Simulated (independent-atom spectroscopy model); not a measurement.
# X-ray fluorescence of K₂TiSi₃O₉

Material: K₂TiSi₃O₉, density 2.856 g/cm³ (from a DFT-relaxed cell). Simulated primary fluorescence of a thick homogeneous sample (Sherman equation, xraylib cascade cross sections); no secondary enhancement or detector response. Only a fixed set of main lines is modelled (Kα, Kβ; from Sc Lℓ, Lη, Lα, Lβ1-4,6,15, Lγ1-3; from Gd Mα and Mβ, which are rough), and Siegbahn partners within 80 eV are merged at their weighted mean. Lines under 1 keV or 0.3 % are left out.

Conditions: 8.048 keV photons, incidence 60°, take-off 40° from the surface.

```csv
energy (keV),assignment,relative intensity,depth (μm)
1.740,"Si Kα1,2",4.8,2.3
3.313,"K Kα1,2",67.6,6.0
3.590,"K Kβ1,3",9.4,7.2
4.509,"Ti Kα1,2",100.0,6.9
4.932,"Ti Kβ1,3",15.8,8.4
```

The depth is the 1/e sampling depth of each line in this geometry.

Question: How do the shares of the listed intensity compare with the atomic fractions?

Answer: Ti: 58.6 % of the intensity, 6.7 % of the atoms; K: 39.0 % of the intensity, 13.3 % of the atoms; Si: 2.4 % of the intensity, 20.0 % of the atoms. Excitation, fluorescence yield and absorption in the matrix differ from line to line. No peak is listed for O (not excited, outside the range or under the cut).
